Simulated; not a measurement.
CuF$_{2}$:
```xyz
6
Lattice="3.3855 0.0000 0.0000 0.0000 4.6941 0.0000 -2.6894 0.0000 4.6624" Properties=species:S:1:pos:R:3 pbc="T T T"
Cu     0.0000     0.0000     0.0000
Cu    -1.3447     2.3471     2.3312
F     -0.0072     1.3652     1.3538
F      2.0480     3.7123     0.9774
F      0.7033     3.3289     3.3086
F     -1.3519     0.9819     3.6850
```

Relaxed with PBE. Special points in fractions of this cell's reciprocal vectors: Γ (0.000, 0.000, 0.000); Z (0.000, 0.500, 0.000); D (0.000, 0.500, 0.500); B (0.000, 0.000, 0.500); A (-0.500, 0.000, 0.500); E (-0.500, 0.500, 0.500); C2 (-0.500, 0.500, 0.000); Y2 (-0.500, 0.000, 0.000).

Task: List the band energies nearest the Fermi level at these points for the unnamed program at the PBE level (PAW).

Result: In eV from the Fermi level; about four levels below and three above (degenerate sets whole), none deeper than 8.9 eV; … stands for higher levels left out; points with the same levels are listed once.

```json
[
 {"k": "Γ", "below": "-1.07 -0.80 -0.40 -0.17", "above": "0.85 3.21 8.62"},
 {"k": "Z", "below": "-1.12 -1.12 -0.65 -0.65", "above": "0.08 0.08 5.65 5.65"},
 {"k": "D", "below": "-0.69 -0.69 -0.06 -0.06", "above": "6.88 6.88 …"},
 {"k": "B", "below": "-0.61 -0.61 -0.01 -0.01", "above": "5.67 5.67 …"},
 {"k": "A", "below": "-0.77 -0.77 -0.29 -0.29", "above": "7.32 7.32 …"},
 {"k": "E", "below": "-1.10 -1.10 -0.93 -0.93", "above": "0.27 0.27 8.32 8.32"},
 {"k": "C2", "below": "-0.77 -0.77 -0.01 -0.01", "above": "7.79 7.79 …"},
 {"k": "Y2", "below": "-1.02 -0.99 -0.89 -0.15", "above": "0.85 7.50 8.39"}
]
```

Space group P2_1/c. The workflow started from an entry of the Crystallography Open Database (COD). Whether it is the stable phase at ambient conditions was not checked. The PBE relaxation kept the symmetry of its start; whether a distortion lowers the energy is not shown. No spin polarisation was allowed. No Hubbard U is applied. Without spin polarisation and U, an open-shell compound can come out a false metal.

Potentials: the later of the program's two PAW sets.
